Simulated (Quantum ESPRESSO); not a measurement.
# N₂ (P6₃/mmc) under strain

```yaml
crystal:
  lattice:
    - [4.16723, 0.00000, 0.00000]
    - [-2.08361, 3.60893, 0.00000]
    - [0.00000, 0.00000, 7.00600]
  atoms:
    - { symbol: N, position: [0.33333, 0.66667, 0.32893] }
    - { symbol: N, position: [0.66667, 0.33333, 0.67107] }
    - { symbol: N, position: [0.66667, 0.33333, 0.82893] }
    - { symbol: N, position: [0.33333, 0.66667, 0.17107] }
```
The geometry is a computed Materials Project entry, not a measured one. It is N2 in P6₃/mmc; whether this form has been observed was not checked. Stability against distortions was not tested. Forces on the atoms reach 0.50 eV/Å at this level.

Isotropic strain: all lattice vectors are scaled together, so the volume changes by about three times as much; fractional positions kept.

Method: field gradients by PBE PAW (JTH datasets; density from pw.x of a modified build of Quantum ESPRESSO, gradients reconstructed from it by a script), 25 Ha, k-mesh 6×6×3 through Γ. Values are those of the named site's first atom. Cores are frozen. Against all-electron runs on small test molecules, this scheme's |Vzz| missed by under 1 % on N.

```json
[
 {"lattice scale factor": "0.98", "Vzz N (a.u.)": "-1.243"},
 {"lattice scale factor": "0.99", "Vzz N (a.u.)": "-1.222"},
 {"lattice scale factor": "1", "Vzz N (a.u.)": "-1.201"},
 {"lattice scale factor": "1.01", "Vzz N (a.u.)": "-1.179"},
 {"lattice scale factor": "1.02", "Vzz N (a.u.)": "-1.158"}
]
```
